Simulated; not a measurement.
**Gd, first-principles data**

Gd:
```yaml
crystal:
  lattice:
    - [0.00000, 2.58554, 2.58554]
    - [2.58554, 0.00000, 2.58554]
    - [2.58554, 2.58554, 0.00000]
  atoms:
    - { symbol: Gd, position: [0.00000, 0.00000, 0.00000] }
```

Space group Fm-3m (No. 225), fcc (Cu type); conventional cell a = b = c = 5.1711 Å, α = β = γ = 90.00°.

Method: r²SCAN (plane waves, PAW). The cell and atoms are relaxed at this level. Other levels are named where they apply.

**Cell and energy**

- Volume per atom = 34.57 Å³
- Density = 7.55 g/cm³

**Electronic structure**

Electronic character: metallic (no gap)
Density of states at the Fermi level: 1.2 states/eV per atom (mean over ±0.08 eV)

**Magnetism**

* **Magnetic order**: ferromagnetic
* **Net moment**: 8.08 μB per atom

**Mechanics**

- Bulk modulus (Birch–Murnaghan fit): 34.7 GPa
- Pressure derivative B′: 3.0
- Elastic constants (relaxed ions, GPa): C11 = 48.3, C12 = 28.9, C44 = 33.1
- Mechanical stability: stable (all eigenvalues of C positive)
- Hill bulk and shear moduli: 35.4 and 20.3 GPa
- Young's modulus: 51.0 GPa
- Poisson's ratio: 0.26
- Debye temperature from the elastic constants: 166 K

The workflow started from a Materials Project entry (that database holds measured and hypothetical structures alike); the Crystallography Open Database copy checked does not list it. It is not the phase usual at ambient conditions (space group No. 194). The cell was relaxed with r²SCAN under the symmetry of its start; whether a distortion lowers the energy is not shown. The run started spin-polarised. Spin order of the final state: ferromagnetic, chosen from 3 collinear starts compared on coarse meshes (ties went to the first, and starts can fall back to one state), not a proven ground state. The 4f shell is in the valence, and the state reached may lie above the lowest one. Other orbital occupations within this spin state were not tried. No Hubbard U is applied. As this level gives no gap, shear constants depend on the k-mesh and smearing (Fermi–Dirac, 0.1 eV here). Spin–orbit coupling is left out wherever it is not named.

Potentials: the earlier of the program's two PAW sets. The files were generated under PBE; for other functionals the program regenerates the frozen cores, and for LDA and PBEsol the local potential too.
